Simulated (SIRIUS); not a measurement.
Set-up for a self-consistent single point of InSb (F-43m, 8 atoms in the cell; from Materials Project mp-20012, changed as shown).

```yaml
crystal:
  lattice:
    - [6.50056, 0.00000, 0.00000]
    - [0.00000, 6.50056, 0.00000]
    - [0.00000, 0.00000, 6.50056]
  atoms:
    - { symbol: In, position: [0.00000, 0.00000, 0.00000] }
    - { symbol: In, position: [0.00000, 0.50000, 0.50000] }
    - { symbol: In, position: [0.50000, 0.00000, 0.50000] }
    - { symbol: In, position: [0.50000, 0.50000, 0.00000] }
    - { symbol: Sb, position: [0.25000, 0.25000, 0.75000] }
    - { symbol: Sb, position: [0.25000, 0.75000, 0.25000] }
    - { symbol: Sb, position: [0.75000, 0.25000, 0.25000] }
    - { symbol: Sb, position: [0.75000, 0.75000, 0.75000] }
```

All values come from this method and carry its errors: PBE, GBRV PBE ultrasoft pseudopotentials (plane waves; SIRIUS).

SIRIUS settings:

| key | value |
|---|---|
| parameters.ngridk | 4 4 4 |
| parameters.xc_functionals | [XC_GGA_X_PBE, XC_GGA_C_PBE] |
| parameters.gk_cutoff | 6.325 1/bohr |
| parameters.pw_cutoff | 14.143 1/bohr |
| parameters.smearing | fermi_dirac |
| parameters.smearing_width | 0.00367493 Ha |
| potentials | GBRV PBE ultrasoft pseudopotentials |
| parameters.electronic_structure_method | pseudopotential |
| parameters.num_bands | 67 |
| parameters.num_mag_dims | 0 |
| parameters.num_dft_iter | 100 |
| parameters.energy_tol | 1e-07 Ha |
| parameters.density_tol | 1e-06 |
| mixer.type | broyden2 |
| mixer.beta | 0.5 |
| mixer.use_hartree | false |

Results:

- Number of valence electrons = 112
- Number of bands = 67
- Number of k-points after the program's reduction = 10
- Number of plane waves (most at a k-point) = 8024
- Number of SCF iterations = 19
- FFT grid = 60 × 60 × 60
- Free energy E − TS = -17330.5697 eV
- Fermi level (on the code's own zero) = 7.45 eV
- Pressure = 2.21 GPa

Stress (GPa, positive for compression):
```
2.21  0.00  0.00
0.00  2.21  0.00
0.00  0.00  2.21
```

For comparison: a first run was changed to give this one (lattice scaled by 0.98), and from it to this one the free energy rises by 17.2 meV/atom and the pressure goes from -0.36 to 2.21 GPa.

The structure comes from a collection of computed structures, made at another level of theory; the collection holds predicted forms beside known ones. No clean gap shows at this smearing width and mesh (spacing up to 0.24 Å⁻¹); the mesh is coarse for partly filled bands, so the values carry mesh errors. Semi-local functionals can close small gaps.

Cost on one core: very roughly 120 core-seconds.
